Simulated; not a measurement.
# Energy landscape of ZrCl4

4 relaxations of ZrCl4 ended in 3 distinct structures. These are PBE (plane waves to 420 eV, PAW, scalar-relativistic) values and carry that method's errors.

| # | space group | Pearson | type | E − E(lowest) (eV/atom) | V (Å³/atom) | runs ending here | spin order |
|---|---|---|---|---|---|---|---|
| 1 | P2/c | mP10 | – | 0.000 | 35.71 | 2 | non-magnetic |
| 2 | Im-3m | cI10 | – | 0.60 | 23.70 | 1 | non-magnetic |
| 3 | F-43m | cF20 | – | 2.16 | 26.58 | 1 | spin-polarised, with opposite induced moments |

P2/c, mP10, non-magnetic is the lowest of the structures calculated here.

```cif
data_Cl8Zr2
_chemical_formula_sum 'Zr2 Cl8'
_space_group_name_H-M_alt 'P2/c'
_space_group_IT_number 13
_space_group_name_Hall '-P 2yc'
_cell_length_a 7.02274
_cell_length_b 8.36352
_cell_length_c 6.34763
_cell_angle_alpha 90.000
_cell_angle_beta 106.713
_cell_angle_gamma 90.000
loop_
_atom_site_label
_atom_site_type_symbol
_atom_site_symmetry_multiplicity
_atom_site_Wyckoff_symbol
_atom_site_fract_x
_atom_site_fract_y
_atom_site_fract_z
_atom_site_occupancy
Zr1 Zr 2 e 0.00000 0.14862 0.25000 1
Cl1 Cl 4 g 0.23119 0.32793 0.46184 1
Cl2 Cl 4 g 0.20392 0.09487 0.99115 1
```

1 run with a doubtful electronic state, a coarser numerical grid, an end not at rest or a source that can't be used is left out. 3 generated cells of layers, chains or molecules, poorly bound without dispersion, are left out. Each run could gain symmetry but not lose that of its start, so entries can be saddle points. From databases, or of a type measured for this composition: P2/c, mP10, non-magnetic; the others are generated cells (placed on structure types, drawn at random, substituted or restacked) that were not matched to a known phase here. Each structure is listed in the lowest spin state found for it. The real structure of this composition may not be among these. Static energies at zero pressure. Spin states reached: non-magnetic, spin-polarised, with opposite induced moments; non-magnetic ones ran without spin or lost their moments; spin orders were not searched systematically. No Hubbard U is applied. Without a van der Waals term the distances between weakly bound units are poorly fixed.
